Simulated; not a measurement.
Data:

Starting cell, TiSe2 (CdI2 type):

```
CELL_PARAMETERS angstrom
      6.87521     0.00000     0.00000
     -1.71880     2.97705     0.00000
      0.00000     0.00000     5.80742
ATOMIC_POSITIONS crystal
  Ti 0.00000 0.00000 0.00000
  Ti 0.50000 0.00000 0.00000
  Se 0.16667 0.66667 0.26492
  Se 0.66667 0.66667 0.26492
  Se 0.33333 0.33333 0.73508
  Se 0.83333 0.33333 0.73508
```

The atoms are displaced by Q × the pattern below (from a DFPT mode at M = (0.5, 0.0, 0.0), largest move 1; Q in Å), at fixed cell. (q is in reciprocal vectors of the primitive cell; the cell shown is doubled to hold the pattern.)

```tsv
atom	x	y	z
Ti1	-0.066	-0.038	0.997
Ti2	0.066	0.038	-0.997
Se3	0.599	0.346	0.399
Se4	-0.599	-0.346	-0.399
Se5	-0.599	-0.346	-0.399
Se6	0.599	0.346	0.399
```

All values below come from LDA (plane waves to 420 eV, PAW, scalar-relativistic). k mesh 8×16×8 (Γ-centred), Fermi-Dirac smearing 0.05 eV. Energies are smeared free energies. With partly filled bands, energies and forces of such displacements shift with the k mesh and the smearing. TiSe2 is run without spin polarisation. TiSe2 was relaxed with its symmetry unable to fall. ΔE is measured from the undisplaced structure.

The scan covers Q from -0.100 to 0.100 Å in 13 points.

Q: Is this a single well or a double well?

A: A single well with its minimum at or next to zero displacement.

Q: Which space group does the distorted structure have?

A: P2_1/m (No. 11), lowered from P-3m1.

Q: What is the energy change at Q = 0.100 Å?

A: 79 meV/cell.

Q: What harmonic wavenumber does the curvature at Q = 0 give?

A: 120 cm⁻¹.

(A displaced cell: forces are minus the slopes of the energy, force constants its curvatures, and phonons follow from these.)
